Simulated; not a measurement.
Phonons of a relaxed structure of Ge by density-functional perturbation theory (low response-accuracy setting, no LO–TO term) at Γ and zone-boundary points with q components 0 or ½ of the primitive reciprocal vectors. Level of theory: r2SCAN (plane waves to 500 eV, PAW, scalar-relativistic). Γ-centred k-mesh 8×8×8, Fermi–Dirac smearing 0.05 eV. The values are rounded to 5 cm⁻¹; in metals and narrow-gap cells they move by 10 % and more with mesh and smearing.

```
Ge
1.0
    0.00000     2.83729     2.83729
    2.83729     0.00000     2.83729
    2.83729     2.83729     0.00000
Ge
2
Direct
  0.00000   0.00000   0.00000
  0.25000   0.25000   0.25000
```

Space group Fd-3m (No. 227), diamond type.

| q | wavenumbers (cm⁻¹; i marks imaginary) |
|---|---|
| Γ | 0 (×3), 295 (×3) |
| L (½, 0, 0) | 65 (×2), 225, 235, 280 (×2) |
| X (½, ½, 0) | 85 (×2), 240 (×2), 265 (×2) |

**Question.** What do these wavenumbers say about the structure?

**Answer.** No instability shows at these points (nothing beyond 15i cm⁻¹, the threshold used here). Other wavevectors were not sampled, so this does not prove stability.

No spin polarisation in the result.
